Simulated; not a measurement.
Hf₂CO₂:
```
CELL_PARAMETERS angstrom
      3.27420     0.00000     0.00000
     -1.63710     2.83554     0.00000
      0.00000     0.00000    36.00000
ATOMIC_POSITIONS crystal
  O  0.33333 0.66667 0.43574
  Hf 0.66667 0.33333 0.46169
  C  0.00000 0.00000 0.50000
  Hf 0.33333 0.66667 0.53831
  O  0.66667 0.33333 0.56426
```
Free-standing layer in the xy plane with vacuum along z and no interaction between images.

Relaxed with PBE. Special points in fractions of this cell's reciprocal vectors: Γ (0.000, 0.000, 0.000); M (0.500, 0.000, 0.000); K (0.333, 0.333, 0.000).

Question: List the band energies nearest the valence-band maximum at these points for PBE (plane waves, PAW).

Answer: In eV from the valence-band maximum; about four levels below and three above (degenerate sets whole), none deeper than 8.9 eV; points with the same levels are listed once.

```tsv
k	below	above
Γ	-4.24 -1.38 0.00 0.00	2.24 2.24 2.59
M	-3.76 -3.07 -1.49 -1.15	0.99 3.52 4.67
K	-3.88 -3.88 -2.47 -2.42 -2.42	2.57 3.55 3.55
```

Space group P-3m1 (M2XT2 MXene (fcc sites)-type). The layer was typed in or built on a layer type; whether it exists free-standing was not checked. The PBE relaxation kept the symmetry of its start; its stability against distortions is not shown here. The run is not spin-polarised. Scalar-relativistic: spin–orbit coupling is off unless named, which matters more the heavier the elements.

Potentials: the later of the program's two PAW sets.
